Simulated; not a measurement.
Cells of LaHO2 relaxed with r2SCAN (plane waves to 500 eV, PAW, scalar-relativistic), each with a space-group label. One label is wrong.

**A**, labelled Pmma (No. 51)
```
CELL_PARAMETERS angstrom
      5.76203     0.00000     0.00000
      0.00000     3.76796     0.00000
      0.00000     0.00000     4.82570
ATOMIC_POSITIONS crystal
  H  0.00000 0.00000 0.50000
  H  0.50000 0.00000 0.50000
  La 0.00000 0.00000 0.00000
  La 0.50000 0.00000 0.00000
  O  0.25000 0.50000 0.01186
  O  0.75000 0.50000 0.98814
  O  0.25000 0.00000 0.51120
  O  0.75000 0.00000 0.48880
```

**B**, labelled R3m (No. 160)
```yaml
crystal:
  lattice:
    - [3.12515, 1.80430, 3.45268]
    - [-3.12515, 1.80430, 3.45268]
    - [0.00000, -3.60861, 3.45268]
  atoms:
    - { symbol: H, position: [0.34683, 0.34683, 0.34683] }
    - { symbol: H, position: [0.16563, 0.16563, 0.16563] }
    - { symbol: La, position: [0.92985, 0.92985, 0.92985] }
    - { symbol: La, position: [0.59876, 0.59876, 0.59876] }
    - { symbol: O, position: [0.64072, 0.64072, 0.11632] }
    - { symbol: O, position: [0.11632, 0.64072, 0.64072] }
    - { symbol: O, position: [0.64072, 0.11632, 0.64072] }
    - { symbol: O, position: [0.25488, 0.25488, 0.25488] }
```

**C**, labelled P6/mmm (No. 191)
```xyz
8
Lattice="1.7218 -8.7690 0.0000 1.7218 8.7690 0.0000 0.0000 0.0000 3.6717" Properties=species:S:1:pos:R:3 pbc="T T T"
H      1.7218     8.5462     2.7538
H      1.7218    -8.5462     0.9179
O      1.7218     7.5827     2.7538
O      1.7218    -7.5827     0.9179
O      1.7218    -5.2855     2.7538
O      1.7218     5.2855     0.9179
La     1.7218    -2.8674     2.7538
La     1.7218     2.8674     0.9179
```

### Question
Which label is wrong, and what should it be (tolerance 0.01 Å)?

### Answer
C: its symmetry is Cmcm (No. 63), oS16; a = 3.444 Å, b = 17.538 Å, c = 3.672 Å, α = β = γ = 90.00°.

Each run could gain symmetry but not lose that of its start, so entries can be saddle points. All of these are generated cells (placed on structure types, drawn at random, substituted or restacked) that were not matched to a known phase here.

All three cells are non-magnetic, from final runs without spin polarisation; spin orders were not searched systematically. No Hubbard U is applied.
